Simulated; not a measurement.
A run. Input:

Input:
```yaml
crystal:
  lattice:
    - [3.1202419012, 0.0, 0.0]
    - [-1.5601209506, 2.7022087524, 0.0]
    - [0.0, 0.0, 4.9432221822]
  atoms:
    - { symbol: Hf, position: [0.3333333333, 0.6666666667, 0.75] }
    - { symbol: Hf, position: [0.6666666667, 0.3333333333, 0.25] }
kpoints:
  mp_grid: { grid: [15, 15, 8] }
basis: { xc_grid: 2 }
hamiltonian:
  xc: lda
  pseudopotentials: { paw: { folder: ./paw }, kind: paw }
scf:
  occupations: { method: gaussian, width: 0.1 }
relax:
  f_tol: 0.01
  max_steps: 60
  cell: { stress_tol: 0.008 }
output: { eigenvalues: true }
```

Output (shortened):

```
Pseudopotential: Hf, paw, valence charge 26
Functional definition: SPW92
Crystal: 2 atoms, lattice volume = 41.679 Å³
Basis set: ecut = 420 eV, 809 PW (Γ), exchange–correlation on 48×48×72 points (8 copies of the dense FFT grid, shifted against one another)
Bands: 32, of which v1, the nominal top of the filled ones, is band 26 counted from 1 (25 counted from 0)
Symmetry: 24 space group operations
Space group: P63/mmc (ITA 194), of the structure as read, at distance tolerance 3.5e-5 Å
k-points: 135 of 1800
SCF iter   1: F=—  HF=-30955.210169 eV  |F-HF|=—  |Δ(HF+E_count)|=         —  Δρ=3.41e-2  dr2=5.66e-1  ethr=3.10e-3  ⟨swp⟩=5.4  Hψ=15004  notcnv=0
preconditioner: auto → Kerker (q_TF=auto, 2.831 Å⁻¹)
SCF iter   2: F=—  HF=-30955.079472 eV  |F-HF|=—  |Δ(HF+E_count)|=   1.31e-1  Δρ=2.12e-2  dr2=2.19e-1  ethr=1.09e-3  ⟨swp⟩=3.1  Hψ=8553  notcnv=0  defer=161
SCF iter   3: F=—  HF=-30955.027701 eV  |F-HF|=—  |Δ(HF+E_count)|=   5.18e-2  Δρ=8.29e-3  dr2=3.28e-2  ethr=4.21e-4  ⟨swp⟩=2.0  Hψ=7329  notcnv=0  defer=161
SCF iter   4: F=—  HF=-30954.988944 eV  |F-HF|=—  |Δ(HF+E_count)|=   3.88e-2  Δρ=3.08e-3  dr2=1.95e-3  ethr=6.31e-5  ⟨swp⟩=2.0  Hψ=8361  notcnv=0  defer=161
SCF iter   5: F=—  HF=-30954.989887 eV  |F-HF|=—  |Δ(HF+E_count)|=   9.44e-4  Δρ=6.06e-4  dr2=1.41e-4  ethr=3.76e-6  ⟨swp⟩=2.7  Hψ=7263  notcnv=0  defer=161
SCF iter   6: F=—  HF=-30954.990018 eV  |F-HF|=—  |Δ(HF+E_count)|=   1.31e-4  Δρ=1.34e-4  dr2=6.37e-6  ethr=2.70e-7  ⟨swp⟩=2.1  Hψ=7710  notcnv=0  defer=161
SCF iter   7: F=—  HF=-30954.990028 eV  |F-HF|=—  |Δ(HF+E_count)|=   9.99e-6  Δρ=2.91e-5  dr2=3.85e-7  ethr=1.23e-8  ⟨swp⟩=2.2  Hψ=7793  notcnv=0  defer=161
SCF iter   8: F=-30954.990028 eV  HF=-30954.990028 eV  |F-HF|=9.09e-9  |Δ(HF+E_count)|=   8.28e-8  Δρ=5.41e-6  dr2=1.32e-8  ethr=1.92e-10  ⟨swp⟩=11.0  Hψ=23503  notcnv=0
SCF 1 converged in 8 iterations: F = -30954.990028 eV  dr2 = 1.32e-8
relax step   1: F+E_penalty+E_count = -30954.99002812 eV  Δ(F+E_penalty+E_count) = +0.000e0 eV  max|allowed force component| = 1.388e-16 eV/Å  Δτ_max = 0.0000 Å  P = -0.071 GPa  Ω = 41.679 Å³  (8 SCF iters, dr2 threshold 1.00e-7 eV, accepted)
Crystal: 2 atoms, lattice volume = 41.616 Å³
iter 1 solved again at ethr=1.83e-9 eV; its pass at ethr=3.10e-3 eV (dr2=9.53e-7 eV) is discarded
SCF iter   1: F=—  HF=-30954.990044 eV  |F-HF|=—  |Δ(HF+E_count)|=         —  Δρ=8.00e-5  dr2=1.55e-6  ethr=1.83e-9  ⟨swp⟩=3.0  Hψ=23218  notcnv=0
preconditioner: auto → Kerker (q_TF=auto, 2.831 Å⁻¹)
SCF iter   2: F=—  HF=-30954.990043 eV  |F-HF|=—  |Δ(HF+E_count)|=   5.02e-7  Δρ=4.31e-5  dr2=5.59e-7  ethr=1.83e-9  ⟨swp⟩=2.1  Hψ=7517  notcnv=0
SCF iter   3: F=—  HF=-30954.990043 eV  |F-HF|=—  |Δ(HF+E_count)|=   1.42e-7  Δρ=1.73e-5  dr2=1.30e-7  ethr=1.08e-9  ⟨swp⟩=2.0  Hψ=6299  notcnv=0
SCF iter   4: F=-30954.990043 eV  HF=-30954.990043 eV  |F-HF|=1.09e-8  |Δ(HF+E_count)|=   6.16e-8  Δρ=7.61e-6  dr2=1.69e-8  ethr=1.35e-10  ⟨swp⟩=5.4  Hψ=18582  notcnv=0
SCF 2 converged in 4 iterations: F = -30954.990043 eV  dr2 = 1.69e-8
relax step   2: F+E_penalty+E_count = -30954.99004311 eV  Δ(F+E_penalty+E_count) = -1.499e-5 eV  max|allowed force component| = 2.035e-16 eV/Å  Δτ_max = 0.0000 Å  P = +0.121 GPa  Ω = 41.616 Å³  energy of the carried Pulay correction = +1.330e-5 eV  (4 SCF …
Crystal: 2 atoms, lattice volume = 41.656 Å³
iter 1 solved again at ethr=2.26e-10 eV; its pass at ethr=3.10e-3 eV (dr2=1.17e-7 eV) is discarded
SCF iter   1: F=—  HF=-30954.990052 eV  |F-HF|=—  |Δ(HF+E_count)|=         —  Δρ=3.93e-5  dr2=2.90e-7  ethr=2.26e-10  ⟨swp⟩=3.1  Hψ=23326  notcnv=0
preconditioner: auto → Kerker (q_TF=auto, 2.831 Å⁻¹)
SCF iter   2: F=-30954.990052 eV  HF=-30954.990052 eV  |F-HF|=6.36e-8  |Δ(HF+E_count)|=   1.65e-7  Δρ=1.69e-5  dr2=5.50e-8  ethr=1.22e-10  ⟨swp⟩=4.1  Hψ=21399  notcnv=0
SCF 3 converged in 2 iterations: F = -30954.990052 eV  dr2 = 5.50e-8
relax step   3: F+E_penalty+E_count = -30954.99005161 eV  Δ(F+E_penalty+E_count) = -8.503e-6 eV  max|allowed force component| = 5.551e-17 eV/Å  Δτ_max = 0.0000 Å  P = +0.003 GPa  Ω = 41.656 Å³  energy of the carried Pulay correction = +4.660e-6 eV  (2 SCF …
Crystal: 2 atoms, lattice volume = 41.656 Å³
iter 1 solved again at ethr=2.42e-9 eV; its pass at ethr=3.10e-3 eV (dr2=1.26e-6 eV) is discarded
SCF iter   1: F=—  HF=-30954.990049 eV  |F-HF|=—  |Δ(HF+E_count)|=         —  Δρ=1.67e-5  dr2=5.47e-8  ethr=2.42e-9  ⟨swp⟩=4.9  Hψ=33488  notcnv=0
preconditioner: auto → Kerker (q_TF=auto, 2.831 Å⁻¹)
SCF iter   2: F=—  HF=-30954.990049 eV  |F-HF|=—  |Δ(HF+E_count)|=   1.26e-7  Δρ=9.48e-6  dr2=2.12e-8  ethr=1.05e-10  ⟨swp⟩=2.1  Hψ=7277  notcnv=0
SCF iter   3: F=—  HF=-30954.990049 eV  |F-HF|=—  |Δ(HF+E_count)|=   1.67e-9  Δρ=3.97e-6  dr2=4.53e-9  ethr=4.08e-11  ⟨swp⟩=2.0  Hψ=7850  notcnv=0
SCF iter   4: F=—  HF=-30954.990049 eV  |F-HF|=—  |Δ(HF+E_count)|=   2.47e-9  Δρ=1.40e-6  dr2=7.84e-10  ethr=8.72e-12  ⟨swp⟩=3.1  Hψ=9677  notcnv=0
SCF iter   5: F=—  HF=-30954.990049 eV  |F-HF|=—  |Δ(HF+E_count)|=  5.60e-10  Δρ=3.95e-7  dr2=8.38e-11  ethr=1.51e-12  ⟨swp⟩=2.1  Hψ=6615  notcnv=0
SCF iter   6: F=—  HF=-30954.990049 eV  |F-HF|=—  |Δ(HF+E_count)|=  2.55e-11  Δρ=1.27e-7  dr2=9.33e-12  ethr=1.61e-13 (applied; sched 1.00e-12)  ⟨swp⟩=2.2  Hψ=5627  notcnv=0
SCF iter   7: F=-30954.990049 eV  HF=-30954.990049 eV  |F-HF|=7.28e-12  |Δ(HF+E_count)|=  1.09e-11  Δρ=2.04e-8  dr2=2.11e-13  ethr=1.00e-12  ⟨swp⟩=5.9  Hψ=23714  notcnv=0
SCF 4 converged in 7 iterations: F = -30954.990049 eV  dr2 = 2.11e-13
relax step   4: F+E_penalty+E_count = -30954.99004868 eV  Δ(F+E_penalty+E_count) = +2.937e-6 eV  max|allowed force component| = 5.060e-17 eV/Å  Δτ_max = 0.0000 Å  P = +0.003 GPa  Ω = 41.656 Å³  stress off target by 4.65e-3 GPa  SCF on the basis re-selected at …
basis re-selected at this cell: Δ(F+E_penalty+E_count) = +2.937e-6 eV, ΔP =  0.000 GPa vs the last step
the relaxation is at rest under the 24 symmetry operations that the run kept from its start: a minimum is not shown …
SCF converged after 7 iterations
Free energy (F): -30954.990049 eV
Harris-Foulkes:  -30954.990049 eV  (|F-HF|=7.28e-12)
Internal energy: -30954.982387 eV  (E = F + TS)
E sigma→0 (E₀):  -30954.986218 eV
Entropy (-TS):   -0.007662 eV (-3.831 meV/atom)
Fermi energy:    19.309513 eV
--- Per-component energies (eV) ---
  E_band       = 46.498322
  E_kinetic    = 825.002022
  E_local      = -12268.917725  (includes V_loc(G=0)·N_el)
  E_nonlocal   = 142.818475
  E_hartree    = 5996.422109
  E_xc         = -530.971999
  E_vxc        = -512.680815  (∫ρ·V_xc dr)
  E_paw        = -14907.600925  (= ΣΔE_a)
  E_vpaw       = -132.568091  (= ΣTr[D̂ρ^β])
  E_aug_tail   = 0.000227  (compensation charges beyond the density's cutoff)
  E_ewald      = -10216.648748
  E_core_change = 4.914176  (= ΣΔE_core)
  E_smearing   = -0.007662  (= −TS)
  E_closure    = 0.000000  (closes the sum)
  Σ components = -30954.990049   (vs F -30954.990049, Δ=0.00e0)
  [band-id]    e_kinetic+e_local+e_nonlocal+2·e_hartree+e_vxc+e_vpaw+e_augmentation_tail = 46.498312   (vs E_band 46.498322, Δ=-9.38e-6)
--- Forces (eV/Å), atoms counted from 1 ---
  atom   1  Hf     0.00000000     0.00000000     0.00000000
  atom   2  Hf     0.00000000     0.00000000     0.00000000
  max |Σ_I F_I| component: 1.11e-16 eV/Å
--- Stress (GPa, compression-positive) ---
        0.004650       0.000000       0.000000
        0.000000       0.004650       0.000000
        0.000000       0.000000      -0.000639
  P = ⅓ Tr σ = 0.0029 GPa (0.029 kbar)
--- Band table (eV; the first three rows and the last of 135) ---
  k-point 0: bands = ["-42.4803", "-42.3815", "-11.7456", "-10.8031", "-10.8031", "-10.6416", "-10.6416", "-10.6398", "7.5446", "7.5836", "7.5877", "7.5877", "7.5901", "7.5901", "7.5925", "7.6034", "7.6034", "7.6132", "7.6368", "7.6368", "7.6857", "7.6901", …
  k-point 1: bands = ["-42.4766", "-42.3853", "-11.7068", "-10.7970", "-10.7970", "-10.6856", "-10.6478", "-10.6478", "7.5450", "7.5771", "7.5771", "7.5860", "7.5883", "7.5977", "7.5977", "7.6033", "7.6033", "7.6142", "7.6403", "7.6403", "7.6859", "7.6899", …
  k-point 2: bands = ["-42.4659", "-42.3961", "-11.5948", "-10.8141", "-10.7796", "-10.7796", "-10.6655", "-10.6655", "7.5469", "7.5694", "7.5694", "7.5789", "7.5865", "7.5865", "7.5920", "7.6146", "7.6183", "7.6183", "7.6453", "7.6453", "7.6863", "7.6895", …
  k-point 134: bands = ["-42.3745", "-42.3745", "-11.4903", "-11.4903", "-11.2264", "-11.2264", "-10.8127", "-10.8127", "7.5837", "7.5837", "7.5876", "7.5876", "7.5996", "7.5996", "7.6094", "7.6094", "7.6115", "7.6115", "7.6121", "7.6121", "7.6638", "7.6638", …
--- Relaxed structure (3 steps of the walk, 3 accepted, 1 SCFs on fresh bases) ---
  F+E_penalty+E_count = -30954.99004868 eV   max|allowed force component| = 5.060e-17 eV/Å   (the final SCF, on the basis selected at the relaxed cell)
  cell:  # Å, volume = 41.6558 Å³
    - [3.1207741719908544, 0.0, 0.0]
    - [-1.5603870859954272, 2.702669712418427, 0.0]
    - [0.0, 0.0, 4.938784740771806]
  atoms:
    - { symbol: Hf, position: [0.3333333333333333, 0.6666666666666666, 0.7500000000000002] }
    - { symbol: Hf, position: [0.6666666666666666, 0.3333333333333333, 0.25000000000000006] }
```

Cost: roughly 29 core-seconds on shared cores.

Space group P6_3/mmc (hcp (Mg type)). Symmetry was held in the LDA relaxation. The run is not spin-polarised. Scalar-relativistic: spin–orbit coupling is off unless named, which matters more the heavier the elements.

Potentials: the earlier of the program's two PAW sets. The files were generated under PBE; for other functionals the program regenerates the frozen cores, and for LDA and PBEsol the local potential too.

The program is a plane-wave DFT code.
